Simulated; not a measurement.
GaAgSe2 (chalcopyrite) was relaxed and computed twice (plane waves, PAW), once with LDA and once with PBEsol.

```
                                                                                                           run 1                                                run 2
------------------------------------  --------------------------------------------------------------------------  ---------------------------------------------------
cell                                  a = 5.837 Å, b = 5.837 Å, c = 11.020 Å, α = 90.00°, β = 90.00°, γ = 90.00°  a = b = 5.9160 Å, c = 11.1048 Å, α = β = γ = 90.00°
gap (eV)                                                                                                    0.19                                                 0.23
ΔH_f (eV/atom)                                                                                             -0.39                                                -0.41
highest Γ mode, no LO–TO term (cm⁻¹)                                                                         244                                                  236
electron conductivity mass (mₑ)                                                                            0.033                                                0.040
```

Problem. Which run used which functional?

Solution. Run 1 is LDA, run 2 is PBEsol.

All cells were relaxed under the symmetry of their starts (and spin orders); stability against distortions was not tested throughout. Rows with no word on spin ran without spin polarisation. Scalar-relativistic: spin–orbit coupling is off unless named, which matters more the heavier the elements.

Potentials: the later of the program's two PAW sets.

The program is a plane-wave DFT code.

Formation energies count from the lowest solids of the elements computed at the same level, not from gases.
